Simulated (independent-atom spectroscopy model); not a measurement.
Calculated: specular X-ray reflectivity by Parratt recursion with Névot-Croce roughness and Henke factors; no beam divergence or background; θ is the grazing angle of incidence, not 2θ. Photon energy 17479.3 eV (λ = 0.7093 Å).

Problem. A film of LiF lies on MgO (density 3.58 g/cm³, roughness 0.36 nm). What thickness, density and surface roughness give this curve?

| θ (°) | log₁₀ R |
| --- | --- |
| 0.09 | 0.00 |
| 0.13 | -1.05 |
| 0.17 | -1.70 |
| 0.21 | -1.93 |
| 0.25 | -2.59 |
| 0.29 | -4.29 |
| 0.33 | -3.28 |
| 0.37 | -3.11 |
| 0.41 | -3.40 |
| 0.45 | -4.28 |
| 0.49 | -4.58 |
| 0.53 | -3.96 |
| 0.57 | -3.98 |
| 0.61 | -4.43 |
| 0.65 | -5.74 |
| 0.69 | -4.84 |
| 0.73 | -4.55 |
| 0.77 | -4.73 |
| 0.81 | -5.42 |
| 0.85 | -6.01 |
| 0.89 | -5.21 |
| 0.93 | -5.13 |
| 0.97 | -5.47 |
| 1.01 | -6.56 |
| 1.05 | -6.07 |
| 1.09 | -5.65 |
| 1.13 | -5.73 |
| 1.17 | -6.28 |
| 1.21 | -7.33 |
| 1.25 | -6.32 |
| 1.29 | -6.14 |
| 1.33 | -6.38 |
| 1.37 | -7.24 |
| 1.41 | -7.29 |
| 1.45 | -6.70 |
| 1.49 | -6.69 |
| 1.53 | -7.12 |
| 1.57 | -8.36 |
| 1.61 | -7.46 |
| 1.65 | -7.16 |
| 1.69 | -7.32 |
| 1.73 | -7.99 |
| 1.77 | -8.62 |
| 1.81 | -7.80 |
| 1.85 | -7.70 |
| 1.89 | -8.03 |

Solution. The curve was made with thickness 11 nm, density 2.27 g/cm³ and roughness 0.36 nm. In a fit the fringe spacing fixes the thickness, the fringe contrast the density (the film is lighter than the substrate, whose critical angle can dominate), and the decay at high angle the roughness. Three successive clear minima on this grid, from 1.41° to 1.77°, give λ/(2Δsin θ) ≈ 11 nm without a refraction correction.
